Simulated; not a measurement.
Cu$_{3}$Au:
```
CELL_PARAMETERS angstrom
      3.73550     0.00000     0.00000
      0.00000     3.73550     0.00000
      0.00000     0.00000     3.73550
ATOMIC_POSITIONS crystal
  Cu 0.00000 0.50000 0.50000
  Cu 0.50000 0.00000 0.50000
  Cu 0.50000 0.50000 0.00000
  Au 0.00000 0.00000 0.00000
```

Relaxed with r²SCAN. Special points in fractions of this cell's reciprocal vectors: Γ (0.000, 0.000, 0.000); X (0.000, 0.500, 0.000); M (0.500, 0.500, 0.000); R (0.500, 0.500, 0.500).

Question: List the band energies nearest the Fermi level at these points for DFT-r²SCAN with PAW potentials.

Answer: In eV from the Fermi level; about four levels below and three above (degenerate sets whole), none deeper than 8.9 eV; … stands for higher levels left out; points with the same levels are listed once.

```tsv
k	below	above
Γ	-1.65 -1.65 -1.65 -1.49 -1.49 -1.49	1.29 1.29 1.29
X	-2.17 -2.07 -1.65 -1.49	6.02 6.02 6.87 6.87
M	-2.29 -0.57 -0.57 -0.47	0.33 8.90 9.98 9.98
R	-1.19 -1.11 -1.11 -1.11	2.54 …
```

Space group Pm-3m (Cu3Au type). The r²SCAN relaxation kept the symmetry of its start. No spin polarisation was allowed. Scalar-relativistic: spin–orbit coupling is off unless named, which matters more the heavier the elements.

Potentials: the earlier of the program's two PAW sets. The files were generated under PBE; for other functionals the program regenerates the frozen cores, and for LDA and PBEsol the local potential too.
